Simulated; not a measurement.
Here is the system:

SnSe (rock salt), conventional cell a = b = c = 5.950 Å, α = β = γ = 90.00°. The calculation uses the primitive cell of 2 atoms, to which meshes and values per cell refer.

Equation-of-state scan: isotropic scaling of the cell above, V₀ being its volume. Symmetry pins the atoms to their sites.

Method: PBEsol (plane waves to 420 eV, PAW, scalar-relativistic). k mesh 10×10×10 (Γ-centred), Fermi-Dirac smearing 0.05 eV. The energy includes the smearing's −TS. Compression counts positive. SnSe was relaxed with its symmetry unable to fall. The relaxation of SnSe began in P3_121 and ended in this group. This is one of several known forms of SnSe; the measured ambient cells at hand have space group No. 62. The zero of ΔE is the relaxed starting cell.

The scan covers V/V₀ from 0.940 to 1.060 in 11 points.

Problem. What is the fitted pressure derivative B₀′?

Solution. 4.3.

Problem. What bulk modulus B₀ follows from a third-order Birch-Murnaghan fit?

Solution. 55.7 GPa.

(A scan under strain: stresses follow from slopes of the energy per volume, elastic moduli from its curvatures.)
